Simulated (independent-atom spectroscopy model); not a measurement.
## Angle-resolved photoemission from 0.98 nm NiO on SiO₂

Calculated: angle-resolved photoelectron peak ratio of a uniform film on a substrate, with effective attenuation lengths from TPP-2M inelastic mean free paths (nominal band gaps) corrected for elastic scattering by the single-scattering albedo, Dirac-Hartree-Slater cross sections, magic-angle geometry in the dipole approximation. Angles are from the surface normal. Film NiO (6.59 g/cm³) on SiO₂ (2.2 g/cm³), photon energy 1486.7 eV, peaks Ni 2p3/2 (film) and Si 2s (substrate).

Attenuation lengths: 1.02 nm for the film peak in the film, 1.93 nm for the substrate peak in the film and 3.46 nm in the substrate.

The ratio is R = R∞·[1 − exp(−d/(L_f cos θ))]/exp(−d/(L_s cos θ)), with L_f and L_s the first two lengths and R∞ = 10.51 the ratio of the bulk signals, which holds the third.

| emission angle (°) | film/substrate ratio |
| --- | --- |
| 0 | 10.8 |
| 10 | 11.0 |
| 20 | 11.6 |
| 30 | 12.7 |
| 40 | 14.6 |
| 45 | 16.0 |
| 50 | 18.0 |
| 55 | 20.7 |
